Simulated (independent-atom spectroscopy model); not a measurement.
**Data sheet for HfMn₂ from an independent-atom model**

Density 10.794 g/cm³ (from a cell in the Crystallography Open Database); formula mass 288 g/mol; mass fractions Hf 61.9 %, Mn 38.1 %.

**Electron mean free paths.** Calculated: TPP-2M for λ, Dirac partial waves of free atoms for elastic scattering, and the effective attenuation length L = λ(1 − 0.738 ω), ω being the single-scattering albedo. The TPP-2M gap parameter is set to 0, which shortens the paths if the solid is an insulator. Both formulas are extrapolated above 2 keV.

TPP-2M valence count per formula unit: 18; free-electron plasmon energy 23.6 eV.

| energy (eV) | inelastic λ (nm) | elastic (nm) | transport (nm) | albedo | attenuation length (nm) |
| --- | --- | --- | --- | --- | --- |
| 200 | 0.581 | 0.281 | 0.996 | 0.368 | 0.423 |
| 334 | 0.769 | 0.373 | 1.39 | 0.357 | 0.566 |
| 440 | 0.914 | 0.435 | 1.69 | 0.350 | 0.678 |
| 500 | 0.994 | 0.466 | 1.85 | 0.350 | 0.737 |
| 1000 | 1.62 | 0.674 | 3.57 | 0.313 | 1.25 |
| 1200 | 1.86 | 0.744 | 4.39 | 0.297 | 1.45 |
| 1400 | 2.09 | 0.810 | 5.24 | 0.285 | 1.65 |
| 2000 | 2.75 | 0.990 | 8.08 | 0.254 | 2.24 |

**Electron-excited X-ray lines.** Calculated thin-foil intensities (RBEB ionisation, xraylib yields and rates) for an ideal detector. Only a fixed set of main lines is modelled (Kα, Kβ; from Sc Lℓ, Lη, Lα, Lβ1-4,6,15, Lγ1-3; from Gd Mα and Mβ, which are rough), and Siegbahn partners within 80 eV are merged at their weighted mean. Lines under 0.5 % are left out.

Conditions: 120 keV beam, spectrum up to 20 keV.

```csv
energy (keV),assignment,relative intensity
0.556,Mn Lℓ,9.1
0.568,Mn Lη,2.7
0.637,"Mn Lα1,2",68.3
0.648,Mn Lβ1,21.1
0.720,"Mn Lβ3,4",4.2
1.645,"Hf Mα1,2",89.7
1.699,Hf Mβ,26.5
5.895,"Mn Kα1,2",100.0
6.490,"Mn Kβ1,3",13.4
6.960,Hf Lℓ,2.1
7.893,"Hf Lα1,2",45.1
8.139,Hf Lη,0.50
8.905,Hf Lβ4,3.6
9.023,Hf Lβ1,19.1
9.163,Hf Lβ3,4.7
9.346,"Hf Lβ2,15",7.8
10.516,Hf Lγ1,3.5
10.866,"Hf Lγ2,3",2.1
```

**Core-loss edges.** Calculated core-loss signals from Born partial cross sections, each subshell integrated from its own tabulated edge; fine structure, white lines and giant resonances are missing. Listed are K, p, d and f edges from 35 to 3200 eV; where a pair is split by more than 0.35 of the window only the lower edge is given, and overlap of windows is ignored.

Conditions: 100 keV beam, collection semi-angle 50 mrad, window 200 eV.

```
edge (eV)  assignment  relative intensity  cross section (b)
       38       Hf O2                49.5             120000
       47     Mn M2,3               100.0             121000
      212     Hf N4,5                 9.3              22600
      381     Hf N2,3                 2.3               5670
      639     Mn L2,3                 8.8              10600
     1662     Hf M4,5                 1.0               2500
     2107       Hf M3                0.12                299
```

**Photoelectron survey.** Simulated survey. Each area is atoms × Dirac-Hartree-Slater cross section × dipole angular factor (unpolarised light) × TPP-2M mean free path, with flat transmission and tabulated elemental binding energies, so there are no chemical shifts. The TPP-2M gap parameter is set to 0, which shortens the paths if the solid is an insulator. Listed are full shells bound by more than 14 eV, with kinetic energy above 150 eV and area above 1 % of the strongest (a doublet is listed only if both partners pass the cuts on binding and kinetic energy, and then whole if its stronger partner passes 1 %); Auger lines and the 2s levels of N, O and F are left out, and shallow levels are bands in real solids.

Conditions: photon energy 1486.7 eV, 60° between source and analyser.

```
binding energy (eV)  assignment  relative intensity
               14.2    Hf 4f7/2                34.4
               15.9    Hf 4f5/2                27.1
               29.9    Hf 5p3/2                 5.9
               38.0    Hf 5p1/2                 2.7
               47.2       Mn 3p                23.5
               64.2       Hf 5s                 2.9
               82.3       Mn 3s                11.3
              211.5    Hf 4d5/2                66.6
              220.0    Hf 4d3/2                45.7
              380.7    Hf 4p3/2                33.9
              438.2    Hf 4p1/2                13.7
              538.0       Hf 4s                11.3
              638.7    Mn 2p3/2               100.0
              649.9    Mn 2p1/2                51.3
              769.1       Mn 2s                43.9
```
